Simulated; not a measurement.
Generalised stacking fault of Mg2Si (antifluorite type, space group Fm-3m) on the {100} plane. The cell below holds the perfect crystal with the plane normal along z; tilting its third vector by the shift puts one fault into each cell, between planes 1.59 Å apart, at fixed cell height.

```xyz
9
Lattice="4.5003 0.0000 0.0000 0.0000 4.5003 0.0000 2.2502 2.2502 9.5466" Properties=species:S:1:pos:R:3 pbc="T T T"
Si     2.0627     2.0627     8.7511
Si     2.0627     2.0627     2.3867
Si     4.3128     4.3128     5.5689
Mg     4.3128     2.0627     0.7956
Mg     2.0627     4.3128     3.9778
Mg     4.3128     2.0627     7.1600
Mg     2.0627     4.3128     0.7956
Mg     4.3128     2.0627     3.9778
Mg     2.0627     4.3128     7.1600
```

In-plane vectors a = (4.500, 0.000) Å, b = (0.000, 4.500) Å, area 20.25 Å². The shift is s times the vector a (length 4.500 Å), so s = 1 restores the start. Atoms relax along the normal only. γ = [E(shift) − E(0)] / area.

All values below come from PBE (plane waves to 420 eV, PAW, scalar-relativistic). k mesh 6×6×6 (Γ-centred), Fermi-Dirac smearing 0.05 eV. Energies are extrapolated to zero smearing. Some relaxations began with atoms very close together and may have settled on another branch. As the smearing reaches across the gap at some points, the k mesh leaves noise in γ, roughly 0.02 J/m² as judged from a few cases. Faults lie only 9.5 Å apart, and holding the cell height raises γ above its relaxed value. Mg2Si was relaxed with its symmetry unable to fall. The PAW data are the program's earlier set. γ is measured from zero shift. The last digit holds for this mesh only.

```tsv
s	γ (J/m²)
0.000	0.00
0.083	0.13
0.167	withheld
0.250	0.75
0.333	1.07
0.417	1.30
0.500	1.39
0.583	1.30
0.667	1.07
0.750	0.75
0.833	withheld
0.917	0.13
```

**Question.** Fit a Fourier form (three harmonics of 1 − cos and sin) to the given rows and predict γ at s = 0.167.

**Answer.** Least squares on the 10 given rows: γ = (0.680)·[1 − cos(2πs)] + (0.030)·[1 − cos(4πs)] + (0.016)·[1 − cos(6πs)], in J/m²; root-mean-square residual 0.005 J/m². At 0.167 the fit gives 0.42 J/m²; the calculation gives 0.42 J/m², the same to the digits shown. 

(The slope of γ gives the shear force per area between the displaced halves; near zero shift its curvature is an elastic stiffness.)
